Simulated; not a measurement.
Starting cell, ZrSiS (space group P4/nmm):

```xyz
6
Lattice="3.4984 0.0000 0.0000 0.0000 3.4984 0.0000 0.0000 0.0000 7.9735" Properties=species:S:1:pos:R:3 pbc="T T T"
Zr     0.0000     1.7492     5.8095
Zr     1.7492     0.0000     2.1641
Si     0.0000     0.0000     0.0000
Si     1.7492     1.7492     0.0000
S      1.7492     0.0000     4.9459
S      0.0000     1.7492     3.0277
```

A phonon eigenvector at Γ is frozen into this cell: atom i moves by Q times the vector below, so Q is the largest atomic displacement, in Å. The cell is held. It is one choice among 2 degenerate patterns.

```
atom      x       y      z
----  -----  ------  -----
Zr1   0.000  -0.428  0.000
Zr2   0.000  -0.428  0.000
Si3   0.000   0.248  0.000
Si4   0.000   0.248  0.000
S5    0.000   1.000  0.000
S6    0.000   1.000  0.000
```

Method: LDA (plane waves to 420 eV, PAW, scalar-relativistic). k mesh 13×13×6 (Γ-centred), Fermi-Dirac smearing 0.05 eV. The energy includes the smearing's −TS. With partly filled bands, energies and forces of such displacements shift with the k mesh and the smearing. The PAW data are the program's earlier set. ZrSiS is run without spin polarisation. ZrSiS was relaxed with its symmetry unable to fall. The zero of ΔE is the undisplaced structure.

Successive frames, forces in eV/Å:

| frame | ΔE (meV/cell) | F on Zr1 | F on Zr2 | F on Si3 | F on Si4 | F on S5 | F on S6 |
|---|---|---|---|---|---|---|---|
| Q = -0.120 Å | 237 | (0.000, -1.542, 0.108) | (0.000, -1.542, -0.108) | (0.000, 0.268, 0.008) | (0.000, 0.268, -0.008) | (0.000, 1.275, -0.130) | (0.000, 1.275, 0.130) |
| Q = -0.090 Å | 133 | (0.000, -1.147, 0.060) | (0.000, -1.147, -0.060) | (0.000, 0.201, 0.005) | (0.000, 0.201, -0.005) | (0.000, 0.946, -0.072) | (0.000, 0.946, 0.072) |
| Q = -0.060 Å | 59 | (0.000, -0.759, 0.027) | (0.000, -0.759, -0.027) | (0.000, 0.134, 0.002) | (0.000, 0.134, -0.002) | (0.000, 0.625, -0.032) | (0.000, 0.625, 0.032) |

**Question.** What are the energy and the forces in the next frame, Q = -0.030 Å?

**Answer.** ΔE (meV/cell) = 15.

| atom | Fx | Fy | Fz |
|---|---|---|---|
| Zr1 | 0.000 | -0.378 | 0.007 |
| Zr2 | 0.000 | -0.378 | -0.007 |
| Si3 | 0.000 | 0.067 | 0.001 |
| Si4 | 0.000 | 0.067 | -0.001 |
| S5 | 0.000 | 0.311 | -0.009 |
| S6 | 0.000 | 0.311 | 0.009 |

(A displaced cell: forces are minus the slopes of the energy, force constants its curvatures, and phonons follow from these.)
